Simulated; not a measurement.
Unnamed-code input:

Unnamed-code input:
```yaml
crystal:
  lattice:
    - [0.0, 2.7390772261, 2.7390772261]
    - [2.7390772261, 0.0, 2.7390772261]
    - [2.7390772261, 2.7390772261, 0.0]
  atoms:
    - { symbol: O, position: [0.25, 0.25, 0.25] }
    - { symbol: Sn, position: [0.0, 0.0, 0.0] }
kpoints:
  mp_grid: { grid: [13, 13, 13] }
  band_path:
    path:
      - [[0.0, 0.0, 0.0], [0.5, 0.0, 0.5], [0.625, 0.25, 0.625]]  # Γ-X-U
      - [[0.375, 0.375, 0.75], [0.0, 0.0, 0.0], [0.5, 0.5, 0.5], [0.5, 0.25, 0.75], [0.5, 0.0, 0.5]]  # K-Γ-L-W-X
    npoints: 18
basis: { xc_grid: 2 }
hamiltonian:
  xc: pbe
  pseudopotentials: { paw: { folder: ./paw }, kind: paw }
scf:
  n_extra_bands: 8
  convergence: { dr2_threshold: 0.0000000001 }
  occupations: { method: gaussian, width: 0.05 }
checkpoint: { write: metal.run }
output:
  forces: true
  stress: true
  eigenvalues: true
  cutoff_correction: 700 eV
  dos:
    e_range: [-15.0, 12.0]
    de: 0.05
    nscf_kmesh: { grid: [20, 20, 20] }
    projected: { site_lists: { cell: [O, Sn] } }
```

Output (shortened):

```
Pseudopotentials: kind: paw
Pseudopotential: O, paw, valence charge 6
Pseudopotential: Sn, paw, valence charge 14
Functional definition: PBE
Crystal: 2 atoms, lattice volume = 41.100 Å³
Basis set: ecut = 420 eV, 821 PW (Γ), exchange–correlation on 54×54×54 points (8 copies of the dense FFT grid, shifted against one another)
Bands: 18, of which v1, the nominal top of the filled ones, is band 10 counted from 1 (9 counted from 0)
Symmetry: 24 space group operations
Space group: F-43m (ITA 216), of the structure as read, at distance tolerance 3.5e-5 Å
k-points: 84 of 2197 (time reversal used)
Initial density: superposition of atomic densities (chi_scale 0.1, normalization cell, long waves kept (reshape's long-wave potential 0.00 eV rms))
Initial wavefunctions: pseudopotential atomic-orbital guess
Eigensolver: davidson
Functional: x = pbe(κ = 0.804, μ = 0.2195149727645171), c = pbe(β = 0.06672455060314922)
SCF iter   1: F=—  HF=-6590.993336 eV  |F-HF|=—  |Δ(HF+E_count)|=         —  Δρ=3.44e-2  dr2=4.24e-1  ethr=3.10e-3  ⟨swp⟩=6.0  Hψ=8796  notcnv=0
all-band conjugate gradients solve this SCF's bands
preconditioner: auto → none
SCF iter   2: F=—  HF=-6590.868161 eV  |F-HF|=—  |Δ(HF+E_count)|=   1.25e-1  Δρ=1.07e-2  dr2=6.14e-2  ethr=2.12e-3  ⟨swp⟩=3.0  Hψ=3445  notcnv=0  defer=248
SCF iter   3: F=—  HF=-6590.867432 eV  |F-HF|=—  |Δ(HF+E_count)|=   7.29e-4  Δρ=5.03e-3  dr2=1.52e-2  ethr=3.07e-4  ⟨swp⟩=2.0  Hψ=1685  notcnv=0  defer=248
SCF iter   4: F=—  HF=-6590.866876 eV  |F-HF|=—  |Δ(HF+E_count)|=   5.56e-4  Δρ=7.88e-4  dr2=2.24e-4  ethr=7.58e-5  ⟨swp⟩=2.6  Hψ=1741  notcnv=0  defer=248
SCF iter   5: F=—  HF=-6590.866828 eV  |F-HF|=—  |Δ(HF+E_count)|=   4.76e-5  Δρ=1.42e-4  dr2=8.68e-6  ethr=1.12e-6  ⟨swp⟩=2.1  Hψ=2046  notcnv=0  defer=248
SCF iter   6: F=—  HF=-6590.866835 eV  |F-HF|=—  |Δ(HF+E_count)|=   6.41e-6  Δρ=1.32e-5  dr2=7.66e-8  ethr=4.34e-8  ⟨swp⟩=2.0  Hψ=1602  notcnv=0  defer=248
SCF iter   7: F=—  HF=-6590.866835 eV  |F-HF|=—  |Δ(HF+E_count)|=   4.42e-7  Δρ=2.42e-6  dr2=1.44e-9  ethr=3.83e-10  ⟨swp⟩=2.3  Hψ=1817  notcnv=0  defer=248
SCF iter   8: F=-6590.866835 eV  HF=-6590.866835 eV  |F-HF|=2.73e-12  |Δ(HF+E_count)|=   1.74e-9  Δρ=1.65e-7  dr2=1.35e-11  ethr=1.00e-12  ⟨swp⟩=10.6  Hψ=8137  notcnv=0
SCF 1 converged in 8 iterations: F = -6590.866835 eV  dr2 = 1.35e-11
NSCF: frozen V_eff on 110 k-points
NSCF: frozen V_eff on 256 k-points
SCF converged after 8 iterations
Free energy (F): -6590.866835 eV
Harris-Foulkes:  -6590.866835 eV  (|F-HF|=2.73e-12)
Internal energy: -6590.866198 eV  (E = F + TS)
E sigma→0 (E₀):  -6590.866517 eV
Entropy (-TS):   -0.000637 eV (-0.319 meV/atom)
Estimated correction to a cutoff of 700 eV: -0.003751 eV
Fermi energy:    8.101194 eV
--- Per-component energies (eV) ---
  E_band       = -125.029839
  E_kinetic    = 332.475880
  E_local      = -1516.961214  (includes V_loc(G=0)·N_el)
  E_nonlocal   = 197.122982
  E_hartree    = 697.962961
  E_xc         = -196.894781
  E_vxc        = -170.529887  (∫ρ·V_xc dr)
  E_paw        = -4529.523852  (= ΣΔE_a)
  E_vpaw       = -363.064539  (= ΣTr[D̂ρ^β])
  E_aug_tail   = 0.001053  (compensation charges beyond the density's cutoff)
  E_ewald      = -1575.049225
  E_smearing   = -0.000637  (= −TS)
  E_closure    = 0.000000  (closes the sum)
  Σ components = -6590.866835   (vs F -6590.866835, Δ=0.00e0)
  [band-id]    e_kinetic+e_local+e_nonlocal+2·e_hartree+e_vxc+e_vpaw+e_augmentation_tail = -125.029806   (vs E_band -125.029839, Δ=3.39e-5)
--- Forces (eV/Å), atoms counted from 1 ---
  atom   1  O      0.00000000     0.00000000     0.00000000
  atom   2  Sn     0.00000000     0.00000000     0.00000000
  max |Σ_I F_I| component: 2.96e-16 eV/Å
--- Stress (GPa, compression-positive) ---
       -0.005289       0.000000       0.000000
        0.000000      -0.005289       0.000000
        0.000000       0.000000      -0.005289
  P = ⅓ Tr σ = -0.0053 GPa (-0.053 kbar)
  The stress holds the Pulay correction. Without it, at fixed plane waves, as pw.x and ABINIT print it: P = -0.1718 GPa
  The stress includes an estimate of the error left by incomplete SCF convergence (largest component  0.0000 GPa; it does not cover the PAW one-centre terms).
--- Band table (eV; the first three rows and the last of 84) ---
  k-point 0: bands = ["-13.5447", "-13.5447", "-13.5447", "-13.5066", "-13.5066", "-10.5149", "1.8996", "4.6840", "4.6840", "4.6840", "12.5533", "12.5533", "12.5533", "16.9877", "19.5380", "19.5380", "19.5380", "21.1262"]
  k-point 1: bands = ["-13.5507", "-13.5430", "-13.5430", "-13.5066", "-13.5066", "-10.4855", "1.7914", "4.6582", "4.6582", "4.7863", "12.1885", "12.5828", "12.5828", "17.3989", "19.1639", "19.2506", "19.2506", "21.5518"]
  k-point 2: bands = ["-13.5673", "-13.5391", "-13.5391", "-13.5059", "-13.5059", "-10.4027", "1.5165", "4.5886", "4.5886", "5.0370", "11.4508", "12.6509", "12.6509", "17.7010", "18.8429", "18.8429", "19.2755", "22.3405"]
  k-point 83: bands = ["-13.6729", "-13.5227", "-13.5173", "-13.4974", "-13.4873", "-9.7982", "0.6732", "3.0857", "3.3501", "8.0949", "9.5056", "10.7881", "12.6226", "15.9200", "19.6643", "20.6002", "22.0551", "25.2354"]
  band table: 18 of 18 bands, residual norms ≤ 1.0e-3 eV
```

Cost: around 30 core-seconds (rough) on shared cores.

The start of the workflow was typed in or built on a structure type; neither database checked (COD, Materials Project) lists it. It is not the phase usual at ambient conditions (space group No. 129). Symmetry was held in the PBE relaxation; its stability against distortions is not shown here. The volume moved by 23 % from the start of the relaxation. Scalar-relativistic: spin–orbit coupling is off unless named, which matters more the heavier the elements.

Potentials: the earlier of the program's two PAW sets.

The unnamed code is a plane-wave DFT program.
